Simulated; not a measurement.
How far is this GePt from the hull?

The calculation used DFT PBE, scalar-relativistic, plane waves, PAW. All cells share a 420 eV cutoff and Γ-centred k meshes spaced at most about 0.3 Å⁻¹ (about 0.25 or finer for metals, 2π included). No spin polarisation.

The zero of energy is the elements' standard structures at the same level; no fitted shifts are applied.

These are static total energies at zero pressure. Spin–orbit coupling, which can matter for Pt, is left out.

The competitors are the elements and 6 reference phases of this chemical system (from databases or known types: Ge2Pt, Ge2Pt3, Ge3Pt2, GePt, GePt2, GePt3), relaxed at the same level; other known phases may be missing.

The candidate was reached from: random cell.

```
Ge Pt
1.0
     2.80587    0.00000    0.00000
    -1.40293    2.42995    0.00000
     0.00000    0.00000    5.08903
Ge Pt
1 1
Direct
  0.00000 0.00000 0.00000
  0.00000 0.00000 0.50000
```

Q: Is it stable, and against what?

A: Not the lowest form: another structure of the same formula lies lower. Its formation energy is -0.015 eV/atom. The lowest competing phase at this composition is this:

```
phase    space group  source  share of atoms  ΔE_f (eV/atom)
 GePt  Pnma (No. 62)     COD          1.0000          -0.467
```

The candidate lies 0.45 eV/atom above this phase. The candidate matches no cell in the subsets of the Crystallography Open Database and the Materials Project at hand. The margin is far too high for a likely synthesis.
